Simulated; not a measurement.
A distorted cell of TiSe2 (CdI2 type):

```xyz
6
Lattice="7.0868 0.0000 0.0000 -1.7717 3.0687 0.0000 0.0000 0.0000 6.0755" Properties=species:S:1:pos:R:3 pbc="T T T"
Ti     0.0500     0.0000     0.0000
Ti     3.5434     0.0000     0.0000
Se     0.0000     2.0458     1.5212
Se     3.5434     2.0458     1.5212
Se     1.7717     1.0229     4.5542
Se     5.3151     1.0229     4.5542
```

Computed with r2SCAN+rVV10 (plane waves to 500 eV, PAW, scalar-relativistic). k mesh 6×12×6 (Γ-centred), Fermi-Dirac smearing 0.05 eV. E stands for the smeared free energy. Compression counts positive. With partly filled bands, energies and forces of such displacements shift with the k mesh and the smearing. TiSe2 is run without spin polarisation. TiSe2 was relaxed with its symmetry unable to fall.

Problem. What forces act on the atoms (eV/Å, Cartesian)?

Solution. 
```json
[
 {"atom": "Ti1", "Fx": "-0.357", "Fy": "-0.151", "Fz": "-0.078"},
 {"atom": "Ti2", "Fx": "0.204", "Fy": "0.152", "Fz": "0.078"},
 {"atom": "Se3", "Fx": "0.033", "Fy": "0.000", "Fz": "0.092"},
 {"atom": "Se4", "Fx": "0.043", "Fy": "-0.011", "Fz": "-0.072"},
 {"atom": "Se5", "Fx": "0.056", "Fy": "-0.004", "Fz": "-0.093"},
 {"atom": "Se6", "Fx": "0.021", "Fy": "0.014", "Fz": "0.073"}
]
```

Problem. In it atom 1 sits (0.050, 0.000, 0.000) Å away from its relaxed site. What is its energy relative to the relaxed cell?

Solution. 9 meV/cell.

(For displaced atoms, the force is minus the slope of the energy, and its curvature is a force constant, which sets phonon frequencies.)
